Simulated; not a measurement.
A trial cell of Cs was relaxed with PBEsol (plane waves to 420 eV, PAW, scalar-relativistic).

Before: R-3m, hexagonal axes (No. 166), hR1; a = b = 5.838 Å, c = 11.252 Å, α = β = 90.00°, γ = 120.00°.

After relaxation:

Simulated powder pattern, Fe Kα, λ = 1.93735 Å (kinematic, ideal powder, no thermal factors, no anomalous dispersion; the 24 strongest lines at most, above 1 %, up to 2θ = 90°):

```json
[
 {"2θ (°)": "25.58", "I/Imax (%)": "100"},
 {"2θ (°)": "29.62", "I/Imax (%)": "52"},
 {"2θ (°)": "42.39", "I/Imax (%)": "41"},
 {"2θ (°)": "50.17", "I/Imax (%)": "51"},
 {"2θ (°)": "52.56", "I/Imax (%)": "15"},
 {"2θ (°)": "61.50", "I/Imax (%)": "7.0"},
 {"2θ (°)": "67.72", "I/Imax (%)": "21"},
 {"2θ (°)": "69.73", "I/Imax (%)": "19"},
 {"2θ (°)": "77.54", "I/Imax (%)": "15"},
 {"2θ (°)": "83.24", "I/Imax (%)": "17"}
]
```

Q: Identify the relaxed structure from its pattern: crystal system, space group and cell.

A: Cubic, Fm-3m (No. 225), cF4, fcc (Cu type); a = b = c = 7.578 Å, α = β = γ = 90.00°. Sites: Cs 4a (0.000, 0.000, 0.000).

Q: Index the strongest lines.

A: 25.58° (111), 29.62° (200), 42.39° (220), 50.17° (311), 67.72° (331).

No spin polarisation in the result.

The run could not lose the symmetry of its start.

The relaxed structure has the type that Cs is known to take under pressure; here it was relaxed at zero pressure, from a generated start.
